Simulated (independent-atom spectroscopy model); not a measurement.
## RbSr₂Nb₃O₁₀: microprobe k-ratios

Material: RbSr₂Nb₃O₁₀, density 5.015 g/cm³ (from a cell in the Crystallography Open Database). Simulated microprobe data: single-scattering Monte Carlo (8000 tracks, Dirac elastic cross sections, Joy-Luo stopping), k-ratios against notional pure-element standards, absorption on the way out, no fluorescence or Coster-Kronig feeding. H to Be give no line. Absorption of lines under 1 keV comes from tables that are poor there, so their k-ratios are uncertain by tens of per cent; lines near an edge of the matrix are ill-defined too.

Beam 25 keV at normal incidence, take-off angle 52.5°.

| line | mass share (%) | k-ratio | k / mass fraction | escaping fraction | mean depth (nm) |
| --- | --- | --- | --- | --- | --- |
| Rb Lα | 12.2 | 0.102 | 0.83 | 0.59 | 840 |
| Sr Lα | 25.1 | 0.197 | 0.79 | 0.56 | 830 |
| Nb Lα | 39.8 | 0.266 | 0.67 | 0.50 | 820 |
| O Kα | 22.9 | 0.0393 | 0.17 | 0.07 | 890 |

Run: 1.3 s of CPU time on 1 thread of Intel(R) Xeon(R) Processor @ 2.60GHz (shared host), peak memory 0.87 GiB. The time includes the standards where they had not yet been cached.
